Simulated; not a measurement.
A starting guess for Al:

```yaml
crystal:
  lattice:
    - [5.12168, 0.00000, 0.00000]
    - [-2.56084, 4.43550, 0.00000]
    - [0.00000, 0.00000, 5.08425]
  atoms:
    - { symbol: Al, position: [0.00000, 0.00000, 0.26033] }
    - { symbol: Al, position: [0.00000, 0.00000, 0.73967] }
    - { symbol: Al, position: [0.33333, 0.66667, 0.50000] }
    - { symbol: Al, position: [0.66667, 0.33333, 0.50000] }
    - { symbol: Al, position: [0.00000, 0.50000, 0.00000] }
    - { symbol: Al, position: [0.50000, 0.00000, 0.00000] }
    - { symbol: Al, position: [0.50000, 0.50000, 0.00000] }
```

**Question.** What pressure and largest force component does plane-wave PAW PBE find here?

**Answer.** 3.6 GPa and 0.63 eV/Å.

**Question.** Cell and atoms are relaxed under the start's symmetry. What changes?

**Answer.** The volume grows by 4.7 % and the energy changes by -14 meV/atom; space group P6/mmm. Structure at the end of this first relaxation, on a coarse k-mesh:
```yaml
crystal:
  lattice:
    - [5.24007, 0.00000, 0.00000]
    - [-2.62004, 4.53804, 0.00000]
    - [0.00000, 0.00000, 5.08596]
  atoms:
    - { symbol: Al, position: [0.00000, 0.00000, 0.25352] }
    - { symbol: Al, position: [0.00000, 0.00000, 0.74648] }
    - { symbol: Al, position: [0.33333, 0.66667, 0.50000] }
    - { symbol: Al, position: [0.66667, 0.33333, 0.50000] }
    - { symbol: Al, position: [0.00000, 0.50000, 0.00000] }
    - { symbol: Al, position: [0.50000, 0.00000, 0.00000] }
    - { symbol: Al, position: [0.50000, 0.50000, 0.00000] }
```

The start of the workflow was typed in or built on a structure type; neither database checked (COD, Materials Project) lists it. It is not the phase usual at ambient conditions (space group No. 225). The cell was relaxed with PBE under the symmetry of its start; its stability against distortions is not shown here.

Potentials: the later of the program's two PAW sets.
